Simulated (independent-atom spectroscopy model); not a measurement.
## Bi₂Ir₂O₇: X-ray fluorescence

Material: Bi₂Ir₂O₇, density 10.972 g/cm³ (from a DFT-relaxed cell). Simulated primary fluorescence of a thick homogeneous sample (Sherman equation, xraylib cascade cross sections); no secondary enhancement or detector response. Only a fixed set of main lines is modelled (Kα, Kβ; from Sc Lℓ, Lη, Lα, Lβ1-4,6,15, Lγ1-3; from Gd Mα and Mβ, which are rough), and Siegbahn partners within 80 eV are merged at their weighted mean. Lines under 1 keV or 0.3 % are left out.

Conditions: 40 keV photons, incidence 45°, take-off 45° from the surface.

| energy (keV) | assignment | relative intensity | depth (μm) |
| --- | --- | --- | --- |
| 1.979 | Ir Mα1,2 | 0.85 | 0.55 |
| 2.052 | Ir Mβ | 0.36 | 0.54 |
| 2.422 | Bi Mα1,2 | 1.2 | 0.43 |
| 2.525 | Bi Mβ | 0.69 | 0.45 |
| 8.041 | Ir Lℓ | 1.5 | 3.2 |
| 9.167 | Ir Lα1,2 | 42.4 | 4.4 |
| 9.419 | Bi Lℓ | 4.3 | 4.7 |
| 9.650 | Ir Lη | 0.75 | 4.9 |
| 10.510 | Ir Lβ4 | 7.9 | 6.0 |
| 10.525 | Ir Lβ6 | 0.69 | 6.0 |
| 10.708 | Ir Lβ1 | 35.2 | 6.2 |
| 10.731 | Bi Lα2 | 11.1 | 6.3 |
| 10.839 | Bi Lα1 | 100.0 | 6.4 |
| 10.868 | Ir Lβ3 | 10.1 | 6.4 |
| 10.919 | Ir Lβ2,15 | 11.5 | 6.5 |
| 11.712 | Bi Lη | 1.3 | 4.9 |
| 12.480 | Bi Lβ6 | 1.3 | 5.7 |
| 12.513 | Ir Lγ1 | 6.3 | 5.8 |
| 12.691 | Bi Lβ4 | 8.8 | 6.0 |
| 12.841 | Ir Lγ2 | 1.7 | 5.1 |
| 12.924 | Ir Lγ3 | 2.2 | 5.1 |
| 12.976 | Bi Lβ2,15 | 17.4 | 5.2 |
| 13.024 | Bi Lβ1 | 51.8 | 5.2 |
| 13.211 | Bi Lβ3 | 8.5 | 5.4 |
| 15.248 | Bi Lγ1 | 10.6 | 5.2 |
| 15.582 | Bi Lγ2 | 2.1 | 5.4 |
| 15.709 | Bi Lγ3 | 2.5 | 5.5 |

The depth is the 1/e sampling depth of each line in this geometry.

**Question.** How do the shares of the listed intensity compare with the atomic fractions?

**Answer.** Bi: 64.6 % of the intensity, 18.2 % of the atoms; Ir: 35.4 % of the intensity, 18.2 % of the atoms. Excitation, fluorescence yield and absorption in the matrix differ from line to line. No peak is listed for O (not excited, outside the range or under the cut).
